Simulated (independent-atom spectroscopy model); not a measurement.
Simulated: angle-resolved photoelectron peak ratio of a uniform film on a substrate, with effective attenuation lengths from TPP-2M inelastic mean free paths (nominal band gaps) corrected for elastic scattering by the single-scattering albedo, Dirac-Hartree-Slater cross sections, magic-angle geometry in the dipole approximation. Angles are from the surface normal. Film WS₂ (7.33 g/cm³) on Si (2.33 g/cm³), photon energy 9251.7 eV, peaks W 3p3/2 (film) and Si 1s (substrate).

Attenuation lengths: 8.03 nm for the film peak in the film, 8.48 nm for the substrate peak in the film and 12.1 nm in the substrate.

**Question.** The model is R = R∞·[1 − exp(−d/(L_f cos θ))]/exp(−d/(L_s cos θ)), with L_f and L_s the lengths of the film and substrate peaks in the film, and R∞ = 1.146 the ratio of the two bulk signals. How thick is the film?

```csv
emission angle (°),film/substrate ratio
0,0.167
10,0.170
20,0.178
30,0.195
40,0.222
45,0.242
50,0.269
55,0.305
```

**Answer.** d = 1.1 nm. At normal emission 1 − exp(−d/L_f) = 0.128 and exp(−d/L_s) = 0.878, which gives R ≈ 0.167.
